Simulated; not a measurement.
YbO (rock salt, Fm-3m) at seven volumes, plane-wave PAW r²SCAN, scaled uniformly. One row is withheld.

```json
[
 {"V (Å³/atom)": "12.351", "P (GPa)": "15.47"},
 {"V (Å³/atom)": "12.758", "P (GPa)": "9.42"},
 {"V (Å³/atom)": "13.166", "P (GPa)": "4.31"},
 {"V (Å³/atom)": "13.573", "P (GPa)": "0.00"},
 {"V (Å³/atom)": "13.980", "P (GPa)": "-3.60"},
 {"V (Å³/atom)": "14.387", "P (GPa)": "?"},
 {"V (Å³/atom)": "14.794", "P (GPa)": "-9.10"}
]
```

Task: Fit the shown pressures and predict the withheld one.

Result: P = (3/2)B₀(x^(7/2) − x^(5/2))[1 + (3/4)(B′ − 4)(x − 1)] with x = (V₀/V)^(2/3). Least squares on the six rows gives V₀ = 13.574 Å³/atom, B₀ = 130 GPa, B′ = 4.84. At V = 14.387, x = 0.9620 and P = -6.57 GPa. The run itself gave -6.62 GPa.

The workflow started from an entry of the Crystallography Open Database (COD). Its standing as an ambient phase is unchecked. Symmetry was held in the r²SCAN relaxation; its stability against distortions is not shown here. The workflow began spin-polarised and lost its moments. That fits divalent Yb, whose 4f shell is full. The runs show no band gap, though, whereas real YbO is a semiconductor, so the fitted curve belongs to a metallic state. The 4f shell is in the valence. No Hubbard U is applied. Spin–orbit coupling is left out wherever it is not named.

Potentials: the later of the program's two PAW sets.
